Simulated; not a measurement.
## CsCl-type ThAs

The computed numbers are results of PBEsol, scalar-relativistic (no spin polarisation) in a plane-wave PAW code at 420 eV, 10×10×10 k-mesh, Gaussian smearing of 0.05 eV. The datasets are the program's generated set soft_2.

```yaml
crystal:
  lattice:
    - [3.60127, 0.00000, 0.00000]
    - [0.00000, 3.60127, 0.00000]
    - [0.00000, 0.00000, 3.60127]
  atoms:
    - { symbol: Th, position: [0.00000, 0.00000, 0.00000] }
    - { symbol: As, position: [0.50000, 0.50000, 0.50000] }
```

The start was a prototype's sites filled with these elements. The Crystallography Open Database lists the compound in space group Fm-3m (rock salt), so this is a trial structure.

The cell is relaxed to zero pressure at this level.

The cell has space group Pm-3m (read at 0.01 Å). In it the stress is 0.00, 0.00, 0.00, 0.00, 0.00, 0.00 GPa and the largest force component 0.000 eV/Å. Each change below starts from this cell, without further relaxation. Stress is in GPa, positive in compression, in the order xx, yy, zz, yz, xz, xy; energies are counted from the cell above and are free energies with the smearing's entropy, which match forces and stress in a metal.

Question: One atom was moved along a Cartesian axis, and these forces appeared. Which atom, and about how far?
```tsv
atom	Fx (eV/Å)	Fy	Fz
Th1	0.000	0.000	0.542
As2	0.000	0.000	-0.542
```

Answer: Atom 2 (As) is moved by 0.12 Å along z; the energy changes by 32.5 meV per cell. Moving the other atom the opposite way is the same thing.

Question: A single strain component, atoms carried along, gave the stress 0.02, 0.02, 0.02, -0.43, 0.00, 0.00. Which component, and about how large?

Answer: An engineering strain of 1 % in yz; the energy changes by 0.6 meV per cell.

These numbers lack spin–orbit coupling. The cell is a metal with an odd number of electrons, and spin polarisation wasn't tried.

Timing: 3 timed runs behind this (PBEsol single point; inputs of 2 atoms) needed 4.4 to 5.7 s of wall time each, on 4 threads (processor not recorded). The program was a development build.
